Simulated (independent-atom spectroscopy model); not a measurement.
VCuAgO₄: X-ray fluorescence

Material: VCuAgO₄, density 5.432 g/cm³ (from a DFT-relaxed cell). Calculated with the Sherman equation for a thick sample under monochromatic light: primary fluorescence only, ideal detector. Only a fixed set of main lines is modelled (Kα, Kβ; from Sc Lℓ, Lη, Lα, Lβ1-4,6,15, Lγ1-3; from Gd Mα and Mβ, which are rough), and Siegbahn partners within 80 eV are merged at their weighted mean. Lines under 1 keV or 0.3 % are left out.

Input settings:

```yaml
task: "xrf"
elements: ["V", "Cu", "Ag", "O"]
counts: [1, 1, 1, 4]
density: 5.432   # g/cm^3
photon_energy: 20.216   # keV
incidence_angle: 45   # deg
take_off_angle: 45   # deg
```

Conditions: 20.216 keV photons, incidence 45°, take-off 45° from the surface.

```
energy (keV)  assignment  relative intensity  depth (μm)
       2.984    Ag Lα1,2                 1.8         2.6
       3.151      Ag Lβ1                0.77         3.0
       3.223    Ag Lβ3,4                0.49         3.2
       4.950     V Kα1,2                 9.6         3.5
       5.427     V Kβ1,3                 1.6         4.4
       8.041    Cu Kα1,2               100.0         8.6
       8.905    Cu Kβ1,3                17.0          11
```

The depth is the 1/e sampling depth of each line in this geometry.

No peak is listed for O: its lines are not excited, lie outside the range or fall under the cut.
